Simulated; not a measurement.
Data:

Na3SbSe4:
```
Na3SbSe4
1.0
   -3.63540     3.63540     3.63540
    3.63540    -3.63540     3.63540
    3.63540     3.63540    -3.63540
Na Sb Se
3 1 4
Direct
  0.50000   0.00000   0.50000
  0.00000   0.50000   0.50000
  0.50000   0.50000   0.00000
  0.00000   0.00000   0.00000
  0.00000   0.00000   0.39501
  0.00000   0.39501   0.00000
  0.60499   0.60499   0.60499
  0.39501   0.00000   0.00000
```

This is the LDA-relaxed structure.

**Question.** All from DFT-LDA with PAW potentials, unless another level is named. Give the Hill bulk and shear moduli.

**Answer.** 26.3 and 7.3 GPa.

**Question.** Give the highest zone-centre frequency (without LO–TO term).

**Answer.** 31.0 meV.

Space group I-43m. The first step of the workflow began from a Materials Project structure, measured or hypothetical; the Crystallography Open Database files this formula in space group No. 217, but the cells were not matched. Its standing as an ambient phase is unchecked. The LDA relaxation kept the symmetry of its start; of distortions, only those at the zone centre were tested. Scalar-relativistic: spin–orbit coupling is off unless named, which matters more the heavier the elements.

Potentials: the later of the program's two PAW sets.
